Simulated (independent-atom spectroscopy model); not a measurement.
**Neutron scattering length density of GaPt**

Material: GaPt, density 14.752 g/cm³ (from a DFT-relaxed cell). Computed from tabulated neutron scattering lengths and cross sections; absorption goes as the wavelength, and magnetic scattering is left out.

Wavelength 2.5 Å.

* Scattering length density: 5.67 × 10⁻⁶ Å⁻²
* Critical q: 0.0169 Å⁻¹
* Absorption coefficient: 0.609 cm⁻¹
* Incoherent coefficient: 0.00973 cm⁻¹
* N × coherent cross section (no crystal structure): 0.612 cm⁻¹
* 1/e length, absorption and incoherent: 16.2 mm
* X-ray scattering length density at Cu Kα (rₑNΣf₁, Henke): 97.9 × 10⁻⁶ Å⁻²
